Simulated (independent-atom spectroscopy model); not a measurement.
LiSmGe₂: ion backscattering

Material: LiSmGe₂, density 6.302 g/cm³ (from a cell in the Crystallography Open Database). Simulated ion backscattering from a thin film (Rutherford cross sections with L'Ecuyer screening, mean atomic weights, no energy loss or resonances); ideal resolution, and atoms about as light as the ion give no peak.

Conditions: 2 MeV ⁴He ions, scattering angle 165°.

```csv
energy (keV),assignment,relative intensity,kinematic factor,cross section (b/sr)
150,Li,0.11,0.0750,0.00550
1610,Ge,53.4,0.8050,1.36
1801,Sm,100.0,0.9006,5.09
```

**Question.** How do the shares of the listed intensity compare with the atomic fractions?

**Answer.** Sm: 65.1 % of the intensity, 25.0 % of the atoms; Ge: 34.8 % of the intensity, 50.0 % of the atoms; Li: 0.1 % of the intensity, 25.0 % of the atoms. The Rutherford cross section grows roughly as Z².
